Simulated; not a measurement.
With plane-wave PAW PBEsol, Si3N4 in the cubic phase (Fd-3m; Si on 16c, Si on 8b, N on 32e) relaxes to a = 7.744 Å. Si on 16c has 6 nearest neighbours from 1.88 Å (octahedral); Si on 8b has 4 nearest neighbours from 1.78 Å (tetrahedral). Its formation energy from the elements is -1.14 eV/atom, with no fitted shifts.

It is gapped at this level: 3.29 eV (indirect). The valence maximum lies on the K–Γ line, 56 % of the way from K and the conduction minimum at Γ. The screened hybrid HSE06 puts the gap at 4.73 eV. The hole mass is 0.35, 1.1, 5.6 mₑ (principal values).

The bulk modulus is 307 GPa. The relaxed-ion elastic constants in GPa are C11 = 535, C12 = 194, C44 = 332. The elastic constants imply a Debye temperature near 1290 K. Perturbation theory gives ε∞ = 5.31. Letting the ions move raises it to ε0 = 12.6. Born charges are Si +3.59 to +3.67, N -2.73 e. Without the LO–TO term the highest mode at Γ lies at 954 cm⁻¹.

The PBEsol relaxation kept the symmetry of its start; of distortions, only those at the zone centre were tested. The references are the lowest solids computed at this level, not always the standard phases (solids in place of the gases).

Potentials: the later of the program's two PAW sets.
